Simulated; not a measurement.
Crystals of one structure type (wurtzite) and one family of elements, relaxed and computed with HSE06 (plane waves, PAW).

| crystal | V (Å³/atom) | B₀ by P(V) fit (GPa) |
|---|---|---|
| BN | 5.83 | 403 |
| AlN | 10.37 | 212 |
| GaN | 11.37 | 198 |
| BP | 11.57 | 175 |
| BAs | 13.56 | ? |
| InP | 25.70 | 69.1 |

**Question.** Fit a straight line to ln B₀ against ln V and predict the withheld value.

**Answer.** Least squares on the 5 shown rows: ln B₀ = -1.19 × ln V + (8.119), with a scatter of 3.8 %. For BAs this gives 151. The run itself gave 146, a miss of 3.4 % of that.

Not the usual ambient phase: BN, wurtzite; BP, wurtzite; BAs, wurtzite; InP, wurtzite. All cells were relaxed under the symmetry of their starts (and spin orders); stability against distortions was not tested throughout. Scalar-relativistic: spin–orbit coupling is off unless named, which matters more the heavier the elements.

Potentials: the earlier of the program's two PAW sets. The files were generated under PBE; for other functionals the program regenerates the frozen cores, and for LDA and PBEsol the local potential too.
